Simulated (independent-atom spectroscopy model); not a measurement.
Calculated thin-foil intensities (RBEB ionisation, xraylib yields and rates) for an ideal detector. Only a fixed set of main lines is modelled (Kα, Kβ; from Sc Lℓ, Lη, Lα, Lβ1-4,6,15, Lγ1-3; from Gd Mα and Mβ, which are rough), and Siegbahn partners within 80 eV are merged at their weighted mean. Lines under 0.5 % are left out. Conditions: 200 keV beam, spectrum up to 20 keV.

Question: Every element of the compound shows at least one peak. Which elements are present, and in what ratio?

| energy (keV) | relative intensity |
| --- | --- |
| 0.743 | 6.9 |
| 0.760 | 1.8 |
| 0.811 | 1.7 |
| 0.851 | 93.4 |
| 0.868 | 25.7 |
| 0.929 | 27.2 |
| 0.940 | 5.0 |
| 0.949 | 7.0 |
| 1.022 | 1.4 |
| 1.098 | 6.6 |
| 1.125 | 3.0 |
| 7.472 | 100.0 |
| 8.041 | 26.0 |
| 8.265 | 13.6 |
| 8.905 | 3.5 |
| 9.243 | 6.0 |
| 10.263 | 0.85 |

In this model the signal per atom, relative to the largest, is 0.979 for the peak at 7.472, 1.00 for the peak at 0.929, 0.963 for the peak at 1.098.

Answer: GaCu₄Ni₁₅. Assignments: 0.743 Ni Lℓ, 0.760 Ni Lη, 0.811 Cu Lℓ, 0.851 Ni Lα1,2, 0.868 Ni Lβ1, 0.929 Cu Lα1,2, 0.940 Ni Lβ3,4, 0.949 Cu Lβ1, 1.022 Cu Lβ3,4, 1.098 Ga Lα1,2, 1.125 Ga Lβ1, 7.472 Ni Kα1,2, 8.041 Cu Kα1,2, 8.265 Ni Kβ1,3, 8.905 Cu Kβ1,3, 9.243 Ga Kα1,2, 10.263 Ga Kβ1,3. Intensity over signal per atom gives Ni 100.0/0.979 ≈ 100, Cu 27.2/1.00 ≈ 27, Ga 6.6/0.963 ≈ 6.8, in the ratio 15 : 4 : 1.
